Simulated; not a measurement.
# How far is this Al3CoNi2 from the hull?

Theory: DFT PBE, scalar-relativistic, plane waves, PAW. Settings: cutoff 420 eV, Γ-centred meshes spaced at most about 0.3 Å⁻¹, and about 0.25 Å⁻¹ or finer for metals (2π included), Gaussian smearing. Spin is collinear in cells that carry moments; the others ran without spin or lost their moments.

The zero of energy is the elements' standard structures at the same level; no fitted shifts are applied.

These are static total energies at zero pressure. For metals, differences of a few meV/atom aren't resolved. The magnetic state reached may not be the lowest.

The competitors are the elements and 19 reference phases of this chemical system (from databases or known types, among them Al2CoNi, Al2Ni3, Al3Co, Al3Ni, Al3Ni2, Al3Ni5, Al4Ni3, Al5Co2), relaxed at the same level; some compounds that the Crystallography Open Database lists (Al13Co4) aren't among them, so the margin is a lower bound.

The candidate was reached from: Ni/Co ordered on a cell of AlNi.

```yaml
crystal:
  lattice:
    - [4.07696, 0.00000, 0.00000]
    - [-2.03848, 3.53075, 0.00000]
    - [0.00000, 0.00000, 4.99181]
  atoms:
    - { symbol: Al, position: [0.00000, 0.00000, 0.00000] }
    - { symbol: Al, position: [0.33333, 0.66667, 0.66530] }
    - { symbol: Al, position: [0.66667, 0.33333, 0.33470] }
    - { symbol: Ni, position: [0.33333, 0.66667, 0.17091] }
    - { symbol: Ni, position: [0.66667, 0.33333, 0.82909] }
    - { symbol: Co, position: [0.00000, 0.00000, 0.50000] }
```

Problem. Is it stable, and against what?

Solution. Not stable. Its formation energy is -0.608 eV/atom. The lowest competing mixture at this composition is this:

```json
{"phase": "AlCo", "space group": "Pm-3m (No. 221)", "source": "Materials Project", "share of atoms": "0.3333", "ΔE_f (eV/atom)": "-0.592"}
{"phase": "AlNi", "space group": "P4/mmm (No. 123)", "source": "Materials Project", "share of atoms": "0.6667", "ΔE_f (eV/atom)": "-0.653"}
```

The mixture lies at -0.633 eV/atom, and the candidate lies at least 25 meV/atom above it (24 meV/atom from unrounded values). The candidate matches no cell in the subsets of the Crystallography Open Database and the Materials Project at hand. Whether it is a true minimum wasn't tested by phonons. It carries parallel moments up to 0.4 μB.
